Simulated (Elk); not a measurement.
An Elk run on YZr with settings drawn from a wide range, so not all are converged; totals and levels move with the basis, and no second program has checked them. Level of theory: DFT, Wu-Cohen GGA, all-electron APW+lo, Dirac cores, scalar-relativistic bands in Elk 11.2.3 with local patches. Elk's input is in atomic units.

Command: `OMP_NUM_THREADS=1 elk` The run took about 110 s on 1 thread of a shared machine.

```
tasks
  0
  110
  115
  195
  33
  43
  53

xctype
  26

rgkmax
  7

gmaxvr
  12

lmaxapw
  12

lmaxo
  8

lmaxi
  2

nrmtscf
  1.5

nempty
  8

epspot
  1e-05

epsengy
  0.0001

maxscl
  60

swidth
  0.0005

stype
  3

lradstp
  2

mixtype
  1

hmaxvr
  6

tforce
  .true.

sppath
  './'

avec
  6.51248146614 0.00000000000 0.00000000000
  -3.25624073306 5.63997439135 0.00000000000
  0.00000000000 0.00000000000 10.27702375030

atoms
  2
  'Y.in'
  1
  0.666666666667 0.333333333333 0.500000000000   0.000 0.000 0.000
  'Zr.in'
  1
  0.333333333333 0.666666666667 0.000000000000   0.000 0.000 0.000

ngridk
  8 8 4

plot3d
  0 0 0
  1 0 0
  0 1 0
  0 0 1
  18 18 28
```

Muffin-tin radii in the species files: Y 2.08, Zr 2.08 bohr.

The cell is the one relaxed in the Materials Project (mp-971933), not relaxed further here; entries there can be hypothetical. The listed cell was then made from it by scaling, straining or moving an atom.

Spin polarisation is left out, and whether a magnetic state lies lower isn't shown here.

What does the run give?

It converged; total energy -6983.7606 Ha, charge error 0.0004 e; sphere charges Y1 35.73, Zr2 36.56 e; gap none; Y1 core levels 1s 16851.5, 2s 2303.8, 2p1/2 2103.1, 2p3/2 2026.3, 3s 362.6, 3p1/2 288.7, 3p3/2 276.7, 3d3/2 146.5, 3d5/2 144.4 eV below the Fermi level; 35 SCF iterations.
